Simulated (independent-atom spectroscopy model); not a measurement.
Simulated for a thin foil from relativistic binary-encounter-Bethe cross sections with tabulated yields, Coster-Kronig feeding and branching; no absorption or detector response. Only a fixed set of main lines is modelled (Kα, Kβ; from Sc Lℓ, Lη, Lα, Lβ1-4,6,15, Lγ1-3; from Gd Mα and Mβ, which are rough), and Siegbahn partners within 80 eV are merged at their weighted mean. Lines under 0.5 % are left out. Conditions: 300 keV beam, spectrum up to 20 keV.

**Question.** Every element of the compound shows at least one peak. Which elements are present, and in what ratio?

```
energy (keV)  relative intensity
       1.740               100.0
       1.836                 2.8
       2.634                 1.5
       2.984                40.3
       3.151                15.3
       3.223                 3.8
       3.348                 3.7
       3.520                 1.4
       3.747                0.68
       4.633                 3.0
       5.146                0.92
       5.228                76.7
       5.722                33.7
       5.723                 5.1
       5.829                 7.6
       5.893                0.70
       6.090                12.6
       6.604                 5.7
       6.894                 3.0
```

In this model the signal per atom, relative to the largest, is 0.827 for the peak at 1.740, 1.00 for the peak at 2.984, 0.951 for the peak at 5.228.

**Answer.** Nd₂Si₃Ag. Assignments: 1.740 Si Kα1,2, 1.836 Si Kβ1,3, 2.634 Ag Lℓ, 2.984 Ag Lα1,2, 3.151 Ag Lβ1, 3.223 Ag Lβ3,4, 3.348 Ag Lβ2,15, 3.520 Ag Lγ1, 3.747 Ag Lγ2,3, 4.633 Nd Lℓ, 5.146 Nd Lη, 5.228 Nd Lα1,2, 5.722 Nd Lβ1, 5.723 Nd Lβ4, 5.829 Nd Lβ3, 5.893 Nd Lβ6, 6.090 Nd Lβ2,15, 6.604 Nd Lγ1, 6.894 Nd Lγ2,3. Intensity over signal per atom gives Si 100.0/0.827 ≈ 120, Ag 40.3/1.00 ≈ 40, Nd 76.7/0.951 ≈ 81, in the ratio 3 : 1 : 2.
